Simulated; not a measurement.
Relaxed LaN (rock salt):

```
LaN
1.0
    0.00000     2.65522     2.65522
    2.65522     0.00000     2.65522
    2.65522     2.65522     0.00000
La N
1 1
Direct
  0.50000   0.50000   0.50000
  0.00000   0.00000   0.00000
```

A phonon eigenvector at Γ is frozen into this cell: atom i moves by Q times the vector below, so Q is the largest atomic displacement, in Å. The cell is held. It is one choice among 3 degenerate patterns.

```tsv
atom	x	y	z
La1	0.000	0.000	-0.101
N2	0.000	0.000	1.000
```

These are PBE (plane waves to 420 eV, PAW, scalar-relativistic) values and carry that method's errors. k mesh 15×15×15 (Γ-centred), Fermi-Dirac smearing 0.05 eV. E stands for the smeared free energy. Compression counts positive. With partly filled bands, energies and forces of such displacements shift with the k mesh and the smearing. At this level the bands of LaN touch or barely overlap. LaN is run without spin polarisation. LaN was relaxed with its symmetry unable to fall. The relaxation of LaN began in P3_121 and ended in this group. The zero of ΔE is the undisplaced structure.

| Q (Å) | P (GPa) | ΔE (meV/cell) |
|---|---|---|
| -0.275 | 1.7 | 14.9 |
| -0.229 | 1.0 | -2.5 |
| -0.183 | 0.6 | … |
| -0.138 | 0.2 | -10.8 |
| -0.092 | 0.1 | … |
| -0.046 | 0.0 | -2.3 |
| 0.000 | 0.0 | 0.0 |
| 0.046 | 0.0 | -2.3 |
| 0.092 | 0.1 | … |
| 0.138 | 0.2 | -10.8 |
| 0.183 | 0.6 | … |
| 0.229 | 1.0 | -2.5 |
| 0.275 | 1.7 | 14.9 |

Question: Some entries are withheld; supply them.

Answer: 
- -0.183, ΔE (meV/cell): -10.2
- -0.092, ΔE (meV/cell): -7.2
- 0.092, ΔE (meV/cell): -7.2
- 0.183, ΔE (meV/cell): -10.2

(For displaced atoms, the force is minus the slope of the energy, and its curvature is a force constant, which sets phonon frequencies.)
